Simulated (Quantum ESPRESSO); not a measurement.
**Band energies of MoSe$_{2}$ monolayer**

```
CELL_PARAMETERS angstrom
      3.26840     0.00000     0.00000
     -1.63420     2.83052     0.00000
      0.00000     0.00000    16.30000
ATOMIC_POSITIONS crystal
  Se 0.00000 0.00000 0.89797
  Se 0.00000 0.00000 0.10203
  Mo 0.33333 0.66667 0.00000
```

PBEsol (Quantum ESPRESSO, PseudoDojo norm-conserving, 86 Ry, no spin-orbit coupling); path ΓMKΓ; energies in eV from the valence-band maximum.

| k (1/Å) | point | band 19 | band 20 | band 21 | band 22 | band 23 | band 24 | band 25 | band 26 |
|---|---|---|---|---|---|---|---|---|---|
| 0.00 | Γ | -2.15 | -1.93 | -1.12 | -1.12 | -0.34 | 2.99 | 2.99 | 3.25 |
| 0.11 |  | -2.11 | -2.05 | -1.18 | -1.05 | -0.35 | 2.87 | 3.05 | 3.06 |
| 0.22 |  | -2.32 | -2.00 | -1.35 | -0.96 | -0.38 | 2.61 | 2.65 | 3.03 |
| 0.33 |  | -2.66 | -1.83 | -1.58 | -0.98 | -0.47 | 2.24 | 2.43 | 2.81 |
| 0.44 |  | -3.04 | -1.84 | -1.61 | -1.13 | -0.63 | 1.95 | 2.44 | 2.57 |
| 0.56 |  | -3.45 | -2.10 | -1.36 | -1.36 | -0.85 | 1.85 | 2.36 | 2.62 |
| 0.67 |  | -3.88 | -2.34 | -1.58 | -1.11 | -1.02 | 1.90 | 2.18 | 2.90 |
| 0.89 |  | -3.88 | -2.68 | -1.86 | -0.95 | -0.72 | 2.03 | 2.20 | 3.42 |
| 1.00 |  | -3.89 | -2.77 | -1.92 | -0.80 | -0.62 | 2.02 | 2.35 | 3.57 |
| 1.11 | M | -3.90 | -2.80 | -1.94 | -0.74 | -0.59 | 2.02 | 2.42 | 3.61 |
| 1.22 |  | -3.89 | -2.85 | -1.93 | -1.08 | -0.42 | 2.03 | 2.45 | 3.67 |
| 1.32 |  | -3.84 | -2.95 | -1.92 | -1.66 | -0.32 | 2.02 | 2.54 | 3.52 |
| 1.43 |  | -3.79 | -3.05 | -2.31 | -1.94 | -0.25 | 1.95 | 2.72 | 3.11 |
| 1.64 |  | -3.89 | -3.34 | -3.06 | -2.11 | -0.06 | 1.65 | 2.62 | 3.13 |
| 1.75 | K | -4.10 | -3.42 | -3.03 | -2.16 | 0.00 | 1.58 | 2.57 | 3.21 |
| 1.85 |  | -3.90 | -3.39 | -3.06 | -2.10 | -0.06 | 1.65 | 2.60 | 3.13 |
| 1.95 |  | -3.61 | -3.29 | -3.14 | -1.94 | -0.21 | 1.80 | 2.66 | 2.89 |
| 2.05 |  | -3.54 | -3.21 | -2.98 | -1.72 | -0.38 | 1.91 | 2.59 | 2.70 |
| 2.15 |  | -3.59 | -3.25 | -2.59 | -1.49 | -0.52 | 1.86 | 2.41 | 2.67 |
| 2.34 |  | -3.71 | -3.10 | -1.87 | -1.07 | -0.71 | 1.62 | 2.30 | 2.44 |
| 2.44 |  | -3.34 | -2.83 | -1.65 | -0.93 | -0.75 | 1.68 | 2.31 | 2.32 |
| 2.54 |  | -3.05 | -2.42 | -1.63 | -0.85 | -0.67 | 1.83 | 2.25 | 2.42 |
| 2.64 |  | -2.79 | -1.98 | -1.75 | -0.82 | -0.54 | 2.06 | 2.29 | 2.62 |
| 2.74 |  | -2.52 | -1.90 | -1.60 | -0.86 | -0.43 | 2.38 | 2.43 | 2.86 |
| 2.84 |  | -2.25 | -2.03 | -1.33 | -0.95 | -0.37 | 2.66 | 2.75 | 3.07 |
| 3.03 | Γ | -2.15 | -1.93 | -1.12 | -1.12 | -0.34 | 2.99 | 2.99 | 3.25 |

The PBEsol gap is direct, 1.58 eV at K. The valence-band maximum lies 5.36 eV below the vacuum level.

Spin-orbit splittings are left out.

Geometry relaxed with PBEsol.
